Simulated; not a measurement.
## NaCmS2 (NaFeO2-type structure)

Computed with an electronic-structure code (plane waves, PAW, 420 eV cutoff): PBE+U (U_eff = 4 eV on Cm 5f), scalar-relativistic, collinear spin, 8×8×8 k-mesh, Gaussian smearing of 0.05 eV. The datasets are the program's generated set soft_2.

```
Na Cm S
1.0
     2.04331    1.17971    6.70899
    -2.04331    1.17971    6.70899
     0.00000   -2.35942    6.70899
Na Cm S
1 1 2
Direct
  0.50000 0.50000 0.50000
  0.00000 0.00000 0.00000
  0.25624 0.25624 0.25624
  0.74376 0.74376 0.74376
```

The cell came from substitution into a structure type; no database entry of this phase was matched, which doesn't show that none exists.

The geometry is fixed. Moments are started on Cm in several ways. q is the propagation vector of an order in a doubled cell, in units of this cell's reciprocal vectors; doubled cells take an equivalent mesh or are counted from a ferromagnetic run in the same cell, unless said otherwise. Energies count from the first row, the state in which the cell was relaxed.

The starts:
- ferromagnetic
- no spin polarisation
- antiparallel, q = (0, 0, 1/2)
- antiparallel, q = (0, 1/2, 1/2)
- antiparallel, q = (1/2, 1/2, 1/2)

(1) Which start ends lowest?

Answer:

(1) None is resolved: all magnetic starts end within 0.7 meV/atom of each other.

| start | largest typed moment (μB) | ΔE (meV/atom) | gap on the mesh (eV) | P (GPa) | final spin moments (μB) |
| --- | --- | --- | --- | --- | --- |
| ferromagnetic | 7.42* | 0.0 | 1.73 | 0.0 | Cm 6.75 |
| no spin polarisation | 0.00 | 1721.9 | metal | -1.8 | none |
| antiparallel, q = (0, 0, 1/2) | 7.00* | -0.7 | 2.24 | 0.0 | Cm 6.74, -6.74 |
| antiparallel, q = (0, 1/2, 1/2) | 7.00* | -0.7 | 2.25 | 0.0 | Cm 6.74, -6.74 |
| antiparallel, q = (1/2, 1/2, 1/2) | 7.00* | 0.0 | 1.93 | 0.0 | Cm 6.75, -6.75 |

A star marks runs that didn't start from the typed moments alone: they went on from the state of an earlier run.

The atoms aren't at rest in: no spin polarisation (forces up to 0.23 eV/Å), so relaxing would lower that row.

The row without spin polarisation prices the pairing of the open shell's electrons, in one of several fillings that the shell can take under U, not a magnetic ordering energy.

Only orders that fit these small cells were tried, so the real crystal's order may be another.

Hund's first rule gives Cm³⁺ with 7 f electrons 7 unpaired spins, a spin moment of 7 μB; the run has 6.74 μB on Cm (atomic spheres) and 7.10 f electrons on orthogonalised orbitals. The moment is close to the ion's, so in this run the shell is localised and nearly fully polarised.

Spin–orbit coupling is left out. Site moments are of spin, integrated over atomic spheres.

A lower state of the open shells can't be excluded.

Cost: 7 of the runs behind this (inputs of 4 to 8 atoms) took 17 to 82 s of wall time each (median 68 s), on 2 threads (processor not recorded). Of these: PBE+U single point (5 runs, 4 to 8 atoms), 17 to 82 s each; PBE+U fixed-volume relaxation (4 atoms), 68 s. This isn't a like-for-like benchmark. The program was a development build.
